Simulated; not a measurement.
The relaxed structure here is a generated cell of HfN: the first start was made by a random draw of sites in a space group, and the end was not matched to a known phase here, so it may be hypothetical. Known forms of HfN include space group No. 225.

A relaxed structure of HfN. Level of theory: PBE (plane waves to 420 eV, PAW, scalar-relativistic).

```cif
data_Hf4N4
_chemical_formula_sum 'Hf4 N4'
_space_group_name_H-M_alt 'P 1'
_space_group_IT_number 1
_cell_length_a 6.38643
_cell_length_b 6.38643
_cell_length_c 6.38643
_cell_angle_alpha 60.000
_cell_angle_beta 60.000
_cell_angle_gamma 60.000
loop_
_space_group_symop_operation_xyz
  'x, y, z'
loop_
_atom_site_label
_atom_site_type_symbol
_atom_site_fract_x
_atom_site_fract_y
_atom_site_fract_z
_atom_site_occupancy
Hf1 Hf 0.75000 0.75000 0.75000 1
Hf2 Hf 0.25000 0.25000 0.25000 1
Hf3 Hf 0.50000 0.50000 0.50000 1
Hf4 Hf 0.00000 0.00000 0.00000 1
N1 N 0.12500 0.12500 0.12500 1
N2 N 0.12500 0.12500 0.62500 1
N3 N 0.12500 0.62500 0.12500 1
N4 N 0.62500 0.12500 0.12500 1
```

### Question
Determine the symmetry and give the standard cell with its independent sites.

### Answer
Space group Fd-3m, origin choice 1 (No. 227); a = b = c = 9.032 Å, α = β = γ = 90.00°

| atom | site | symmetry | x | y | z |
|---|---|---|---|---|---|
| Hf | 8a | -43m | 0.0000 | 0.0000 | 0.0000 |
| Hf | 8b | -43m | 0.5000 | 0.5000 | 0.5000 |
| N | 16d | .-3m | 0.6250 | 0.6250 | 0.6250 |

### Question
Give the shortest distances between elements (the closest pairs, up to four, under 3.6 Å).

### Answer
Hf–N 1.96 Å; N–N 3.19 Å.

| Item | Value |
|---|---|
| Volume per atom | 23.02 Å³ |
| Band gap | zero (metallic) |
| Density of states at the Fermi level | about 0.89 states/eV/atom (0.05 eV Fermi–Dirac broadening, 9×9×9 k-mesh) |
| Magnetic moment | net 0.04 μB/atom, spin-polarised, with opposite induced moments |

Spin state reached: spin-polarised, with opposite induced moments (net 0.04 μB/atom); other spin orders were not run from this start.

The run could not lose the symmetry of its start: the end is stationary, and may be a saddle point rather than a minimum.
